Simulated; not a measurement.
# Li3Pt: stable or not

The structure comes from a generated guess, relaxed at this level; another structure or a mixture of phases may lie lower.

The calculation used DFT PBE, scalar-relativistic, plane waves, PAW. Cutoff 420 eV, Γ-centred 14×14×6 mesh (8-atom cell), Gaussian smearing of 0.10 eV, no spin polarisation.

```
Li Pt
1.0
     1.37524   -6.60017    0.00000
     1.37524    6.60017    0.00000
     0.00000    0.00000    7.23074
Li Pt
6 2
Direct
  0.59151 0.40849 0.94525
  0.59151 0.40849 0.55475
  0.71406 0.28594 0.25000
  0.28594 0.71406 0.75000
  0.40849 0.59151 0.05475
  0.40849 0.59151 0.44525
  0.04612 0.95388 0.25000
  0.95388 0.04612 0.75000
```

Formation energies are uncorrected and refer to the elements' standard structures at the same level.

Question: These tests were run: energy against the elements; random kick, then relaxation without symmetry; phonons at Γ; elastic tensor. What do they show?

Answer:

```
                                         test                       result
                  energy against the elements                −0.39 eV/atom
random kick, then relaxation without symmetry                      returns
                                 phonons at Γ  lowest optical mode 56 cm⁻¹
                               elastic tensor      least eigenvalue 10 GPa
```

It fails none of these tests outright. Whether a mixture of other phases lies lower isn't tested here. Phonons away from Γ weren't computed. 

These runs have no spin–orbit coupling, which can matter for Pt. The kick test ran on a coarse mesh. The run for the phonons used a 16×16×6 k mesh and Fermi–Dirac smearing of 0.15 eV. The run for the elastic tensor used a 16×16×6 k mesh and Fermi–Dirac smearing of 0.15 eV.

Wall times, where recorded: PBE single point (8 atoms), 1.4 s; PBE cell relaxation (8 atoms), 31 s; PBE phonon run, 6.3 min; PBE elastic-constant run (8 atoms), 14 min. They ran on 4 threads of Intel Xeon 6975P-C (Granite Rapids). Launch command: `dft run input.yaml --threads 4 --pin off --max-ram 8192MiB --backend cpu --events-out ev --progress --plain --runs-dir out`. Each time covers all that its run computed. The hosts were shared, and the program was a development build.
